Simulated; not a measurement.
## How far is this BaZnH4 from the hull?

All numbers below come from an electronic-structure code, DFT PBE, scalar-relativistic, plane waves, PAW. Settings: cutoff 420 eV, Γ-centred meshes spaced at most about 0.3 Å⁻¹, and about 0.25 Å⁻¹ or finer for metals (2π included), Gaussian smearing. No spin polarisation.

Energies over the elements count from the elements' standard structures at the same level (H₂ as a molecule), with no fitted energy shifts.

These are static total energies at zero pressure. With hydrogen, zero-point motion can shift formation energies by some tens of meV/atom.

The competitors are the elements and 6 reference phases of this chemical system (from databases or known types: Ba2Zn, BaH2, BaZn, BaZn13, BaZn2, BaZn5), relaxed at the same level; other known phases may be missing.

The candidate was reached from: perovskite family, Dion-Jacobson layers, n = 1.

```
Ba Zn H
1.0
     3.77809    0.00000    0.00000
     0.00000    3.77809    0.00000
     0.00000    0.00000    5.05148
Ba Zn H
1 1 4
Direct
  0.50000 0.50000 0.50000
  0.00000 0.00000 0.00000
  0.00000 0.00000 0.67251
  0.50000 0.00000 0.00000
  0.00000 0.50000 0.00000
  0.00000 0.00000 0.32749
```

The lowest competing mixture at this composition:

```tsv
phase	space group	source	share of atoms	ΔE_f (eV/atom)
H₂ gas	-	element	0.3590	0.000
BaH2	Pnma (No. 62)	Materials Project	0.4615	-0.511
BaZn13	Fm-3c (No. 226)	Materials Project	0.1795	-0.182
```

Question: What are the hull's energy here, the candidate's formation energy and its margin?

Answer: The hull lies at -0.268 eV/atom, the weighted sum of the last column. The candidate has -0.126 eV/atom, which is 142 meV/atom above it (143 meV/atom from unrounded values). The candidate matches no cell in the subsets of the Crystallography Open Database and the Materials Project at hand. At finite temperature the entropy of the gas favours decomposition further.
